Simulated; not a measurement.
Problem. ZnGeN₂ in space group Pna2_1 (No. 33; N on 4a, Zn on 4a, Ge on 4a, N on 4a) is relaxed with plane-wave PAW LDA. What lattice parameters of the conventional cell result?

Solution. a = 5.395 Å, b = 6.340 Å, c = 5.139 Å.

Problem. Give the free coordinates with the occupied sites.

Solution. In one choice of origin and axes:

```
atom  site  symmetry       x       y       z
----  ----  --------  ------  ------  ------
N       4a         1  0.0679  0.1118  0.3602
Zn      4a         1  0.4161  0.1247  0.4999
Ge      4a         1  0.0778  0.1254  0.0000
N       4a         1  0.0961  0.6385  0.3899
```

Problem. Is it a metal or does it have a gap at this level?

Solution. A gap of 2.06 eV, direct.

The cell was relaxed with LDA under the symmetry of its start. Spin–orbit coupling is left out wherever it is not named.

Potentials: the later of the program's two PAW sets.
